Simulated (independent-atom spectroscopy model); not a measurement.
Angle-resolved photoemission from 6.3 nm Nb on MgO

Model calculation of the angle-resolved photoelectron peak ratio of a uniform film on a substrate, with effective attenuation lengths from TPP-2M inelastic mean free paths (nominal band gaps) corrected for elastic scattering by the single-scattering albedo, Dirac-Hartree-Slater cross sections, magic-angle geometry in the dipole approximation. Angles are from the surface normal. Film Nb (7.73 g/cm³) on MgO (3.58 g/cm³), photon energy 9251.7 eV, peaks Nb 2p3/2 (film) and Mg 1s (substrate).

Attenuation lengths: 8.27 nm for the film peak in the film, 9.41 nm for the substrate peak in the film and 12.8 nm in the substrate.

The ratio is R = R∞·[1 − exp(−d/(L_f cos θ))]/exp(−d/(L_s cos θ)), with L_f and L_s the first two lengths and R∞ = 3.036 the ratio of the bulk signals, which holds the third.

```
emission angle (°)  film/substrate ratio
                 0                  3.16
                10                  3.23
                20                  3.44
                30                  3.85
                40                  4.58
                45                  5.16
                50                  5.97
                55                  7.16
```
